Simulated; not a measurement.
The relaxed structure here is a generated cell of Ge: the first start was made by placing the elements on the sites of a structure type, and the end was not matched to a known phase here, so it may be hypothetical. Known forms of Ge include space group No. 227.

A relaxed structure of Ge. Level of theory: r2SCAN (plane waves to 500 eV, PAW, scalar-relativistic).

```cif
data_Ge
_chemical_formula_sum 'Ge1'
_space_group_name_H-M_alt 'P 1'
_space_group_IT_number 1
_cell_length_a 2.68104
_cell_length_b 2.68104
_cell_length_c 2.68104
_cell_angle_alpha 90.000
_cell_angle_beta 90.000
_cell_angle_gamma 90.000
loop_
_space_group_symop_operation_xyz
  'x, y, z'
loop_
_atom_site_label
_atom_site_type_symbol
_atom_site_fract_x
_atom_site_fract_y
_atom_site_fract_z
_atom_site_occupancy
Ge1 Ge 0.00000 0.00000 0.00000 1
```

Find the space group and the Wyckoff positions (tolerance 0.01 Å).

Space group Pm-3m (No. 221); a = b = c = 2.681 Å, α = β = γ = 90.00°

| atom | site | symmetry | x | y | z |
|---|---|---|---|---|---|
| Ge | 1a | m-3m | 0.0000 | 0.0000 | 0.0000 |

This is the simple cubic type.

Give the shortest distances between elements (the closest pairs, up to four, under 3.6 Å).

Ge–Ge 2.68 Å.

- Volume per atom = 19.27 Å³
- Density = 6.26 g/cm³
- Band gap = no gap (metallic)
- Density of states at the Fermi level = about 0.49 states/eV/atom (0.05 eV Fermi–Dirac broadening, 17×17×17 k-mesh)

No spin polarisation in the result.

The run could not lose the symmetry of its start, so the end can be a saddle point.
